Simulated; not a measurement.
PbO:
```
PbO
1.0
    3.94368     0.00000     0.00000
    0.00000     3.94368     0.00000
    0.00000     0.00000     4.89294
Pb O
2 2
Direct
  0.50000   0.00000   0.24079
  0.00000   0.50000   0.75921
  0.50000   0.50000   0.00000
  0.00000   0.00000   0.00000
```

Cartesian axes are those of the cell as given.

**Question.** Give the high-frequency dielectric tensor and the Born effective charge tensors of the independent atoms from DFPT, the unnamed program at the LDA level (PAW).

**Answer.** 
ε∞:
```
7.03  0.00  0.00
0.00  7.03  0.00
0.00  0.00  6.39
```
Z* of atom 1 (Pb), rows: field, columns: displacement, in e:
```
3.18  0.00  0.00
0.00  3.18  0.00
0.00  0.00  2.39
```
Z* of atom 3 (O), rows: field, columns: displacement, in e:
```
-3.18   0.00   0.00
 0.00  -3.18   0.00
 0.00   0.00  -2.39
```

Born charges measure polarisation by displacement and can exceed static charges by far.

Space group P4/nmm. The LDA relaxation kept the symmetry of its start; phonons on a q-mesh show no instability. A crystal of weakly bound layers computed without a dispersion correction: the cell and the soft elastic constants depend strongly on that. Spin–orbit coupling is left out wherever it is not named.

Potentials: the later of the program's two PAW sets.
